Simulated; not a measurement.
MgS:
Space group Fm-3m (No. 225); a = b = c = 5.1819 Å, α = β = γ = 90.00°

| atom | site | symmetry | x | y | z |
|---|---|---|---|---|---|
| Mg | 4b | m-3m | 0.5000 | 0.5000 | 0.5000 |
| S | 4a | m-3m | 0.0000 | 0.0000 | 0.0000 |
(The calculation used a cell of 2 atoms; values per cell refer to that cell.)

Relaxed with PBEsol.

**Question.** Decompose the optical modes at the zone centre into irreducible representations, and say which are infrared and Raman allowed.

**Answer.** Point group m-3m: Γ_opt = T1u. Infrared: T1u. Raman: none.

**Question.** Assign frequencies (DFPT, DFT-PBEsol with PAW potentials; without the LO–TO term).

**Answer.** T1u 243 cm⁻¹.

The PBEsol relaxation kept the symmetry of its start; phonons on a q-mesh show no instability.

Potentials: the later of the program's two PAW sets.
